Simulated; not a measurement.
A generated cell, not matched to a known phase here, of Zn₃As₂: Ia-3 (No. 206), cI80, anti-bixbyite type; a = b = c = 11.6915 Å, α = β = γ = 90.00°; As 8b (0.250, 0.250, 0.250); As 24d (0.000, 0.250, 0.493); Zn 48e (0.110, 0.363, 0.130). All values below come from PBEsol (plane waves to 420 eV, PAW, scalar-relativistic). Element references, the lowest calculated here: As (R-3m), Zn (P6₃/mmc).

Total energies (eV/atom, σ → 0; comparable only within this code, potentials and settings):

```tsv
phase	E (eV/atom)
Zn3As2 (Ia-3)	-3893.822
As (R-3m)	-4813.025
Zn (P6₃/mmc)	-3280.905
```

What is the formation energy of this Ia-3 form of Zn3As2 from the elements?

E_f = -3893.822 − [3 × (-3280.905) + 2 × (-4813.025)] / 5 = -0.07 eV/atom (-0.3 eV per formula unit).

A lower structure of this composition may exist.

Static energies, no anion corrections, no zero-point energy. Values are rounded to 0.01 eV/atom. Not shown to be the ambient phase of their composition (a lower form may be missing, and a cell relaxed within its start's symmetry can be a saddle point): Zn3As2 (Ia-3). The compounds carry no spin polarisation.
